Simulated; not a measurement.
BeSnN$_{2}$ in space group Pna2_1 (No. 33; Sn on 4a, Be on 4a, N on 4a, N on 4a) at seven volumes, DFT-r²SCAN with PAW potentials, shape and atoms relaxed at each. One row is withheld.

```csv
V (Å³/atom),P (GPa),gap on the k-mesh (eV)
9.951,19.23,2.04
10.279,11.84,1.96
10.607,5.48,1.88
10.935,0.00,1.79
11.263,-4.71,1.71
11.591,-8.76,1.63
11.919,?,?
```

Question: Fit the shown pressures and predict the withheld one.

Answer: P = (3/2)B₀(x^(7/2) − x^(5/2))[1 + (3/4)(B′ − 4)(x − 1)] with x = (V₀/V)^(2/3). Least squares on the six rows gives V₀ = 10.935 Å³/atom, B₀ = 169 GPa, B′ = 3.97. At V = 11.919, x = 0.9442 and P = -12.27 GPa. The run itself gave -12.23 GPa.

Question: Do the same for the gap.

Answer: A parabola in y = ln(V/V₀) gives E_g = 1.79 + (-2.8)y + (-1)y² eV; at y = 0.0862 that is 1.55 eV. The run gave 1.55 eV.

The start of the workflow was typed in or built on a structure type; neither database checked (COD, Materials Project) lists it. Its standing as an ambient phase is unchecked. The r²SCAN relaxation kept the symmetry of its start; whether a distortion lowers the energy is not shown. Spin–orbit coupling is left out wherever it is not named.

Potentials: the earlier of the program's two PAW sets. The files were generated under PBE; for other functionals the program regenerates the frozen cores, and for LDA and PBEsol the local potential too.
